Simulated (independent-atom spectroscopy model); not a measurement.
Simulated: angle-resolved photoelectron peak ratio of a uniform film on a substrate, with effective attenuation lengths from TPP-2M inelastic mean free paths (nominal band gaps) corrected for elastic scattering by the single-scattering albedo, Dirac-Hartree-Slater cross sections, magic-angle geometry in the dipole approximation. Angles are from the surface normal. Film Nb₂O₅ (4.43 g/cm³) on SiO₂ (2.2 g/cm³), photon energy 1486.7 eV, peaks Nb 3p3/2 (film) and Si 2s (substrate).

Attenuation lengths: 1.93 nm for the film peak in the film, 2.23 nm for the substrate peak in the film and 3.46 nm in the substrate.

**Question.** The model is R = R∞·[1 − exp(−d/(L_f cos θ))]/exp(−d/(L_s cos θ)), with L_f and L_s the lengths of the film and substrate peaks in the film, and R∞ = 2.964 the ratio of the two bulk signals. How thick is the film?

```tsv
emission angle (°)	film/substrate ratio
0	6.59
10	6.75
20	7.29
30	8.37
40	10.4
45	12.1
50	14.6
55	18.7
```

**Answer.** d = 2.5 nm. At normal emission 1 − exp(−d/L_f) = 0.726 and exp(−d/L_s) = 0.327, which gives R ≈ 6.59.
